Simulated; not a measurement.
An input:

Input:
```yaml
crystal:
  lattice:
    - [0.0, 2.00865, 2.00865]
    - [2.00865, 0.0, 2.00865]
    - [2.00865, 2.00865, 0.0]
  atoms:
    - { symbol: Li, position: [0.0, 0.0, 0.0] }
    - { symbol: F, position: [0.5, 0.5, 0.5] }
kpoints:
  mp_grid: { grid: [10, 10, 10] }
hamiltonian:
  xc: r2scan
  pseudopotentials: { kind: paw }
scf:
  occupations: { method: gaussian, width: 0.05 }
relax:
  f_tol: 0.02
  max_steps: 150
  cell: {}
output: { eigenvalues: true }
```

Question: How many symmetry operations and irreducible k-points will the run report?

Answer: 48 operations, 47 of 1000 k-points.

Question: With a cutoff of 500 eV, how many plane waves at Γ?

Answer: 411.

It took very roughly 11 core-seconds on shared server cores.

Space group Fm-3m (rock salt). Symmetry was held in the r²SCAN relaxation.

Potentials: the later of the program's two PAW sets.

The program is a plane-wave DFT code.
